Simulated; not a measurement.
# Energy ranking of TbGa2F structures

The calculation used DFT PBE, scalar-relativistic, plane waves, PAW, and for the lanthanide a 4f-in-core norm-conserving potential. Settings: cutoff 690 eV, Γ-centred meshes spaced at most about 0.3 Å⁻¹, and about 0.25 Å⁻¹ or finer for metals (2π included), Gaussian smearing. No spin polarisation.

Formation energies are uncorrected and refer to the elements' standard structures at the same level (F₂ as a molecule).

Temperature and zero-point effects are left out. Only the structures computed here compete, so a lower one can exist.

Invented guesses were relaxed alike, and ends that match in structure were merged. ΔE counts from the first row. Coordination counts Ga or Tb atoms around F (for each partner element, those within 1.25 times its shortest distance or 1.15 times the sum of covalent radii, where it is the nearest in units of that sum or under 1.3; the shortest distance is added where it is long for a bond). The ends were matched against large subsets of the Crystallography Open Database and the Materials Project, so a missing match doesn't prove that a structure is unreported.

| # | reached from | type and space group | atoms | Å³/atom | coordination | ΔE (meV/atom) | gap on mesh (eV) | in databases |
| --- | --- | --- | --- | --- | --- | --- | --- | --- |
| 1 | TiZnGa2 type (P4/mmm) | P4/mmm (No. 123) | 4 | 18.0 | F 4 | 0 | 0.00 | no match |
| 2 | Ho2GaRu type (P4/mmm) | P4/mmm (No. 123) | 4 | 22.2 | F 2 | 51 | 0.00 | no match |
| 3 | random cell | P6/mmm (No. 191) | 4 | 26.2 | F 2 | 96 | 0.00 | no match |
| 4 | TaO2F type (P4/mmm) | P4/mmm (No. 123) | 4 | 38.7 | F 2 | 544 | 0.00 | no match |
| 5 | AgSnTe2 type (P4/mmm) | P4/mmm (No. 123) | 4 | 25.1 | F 6 from 2.9 Å | 862 | 0.00 | no match |

The lowest: Space group P4/mmm (No. 123), tetragonal, a = 3.597 Å, c = 5.570 Å. Around Tb lie 4 F at 2.54 Å, 8 Ga at 3.32 Å and 4 Tb at 3.60 Å; Ga has 4 Ga at 2.54 Å, 4 F at 3.32 Å and 4 Tb at 3.32 Å; F has 4 Tb at 2.54 Å. Its energy over the elements is −1.21 eV/atom. Whether it is stable depends on the other phases of the system, which aren't compared here. An observed structure of this formula, if there is one, may be missing.

```
CELL_PARAMETERS angstrom
3.59682 0.00000 0.00000
0.00000 3.59682 0.00000
0.00000 0.00000 5.56977
ATOMIC_POSITIONS crystal
Tb 0.00000 0.00000 0.00000
Ga 0.00000 0.50000 0.50000
Ga 0.50000 0.00000 0.50000
F 0.50000 0.50000 0.00000
```

The second: Space group P4/mmm (No. 123), tetragonal, a = 4.414 Å, c = 4.565 Å. Tb has 2 F at 2.28 Å and 8 Ga at 3.31 Å; around Ga lie 1 Ga at 2.21 Å, 1 Ga at 2.35 Å and 4 Tb at 3.31 Å; F has 2 Tb at 2.28 Å. Counting Ga or Tb atoms around F, the first has F 4 and the second has F 2. Cells relaxed within their symmetry can be saddle points. Some structure types and database cells were kept out of the candidates from the start, so a known form may be missing.

The lanthanide is trivalent by construction, without f bands, f moments or other valences. The reference runs of the other elements, and any phases without the lanthanide, used 420 eV, which shifts energies against them by under 10 meV/atom. The lanthanide's reference is the lowest of its hcp, dhcp and fcc cells.
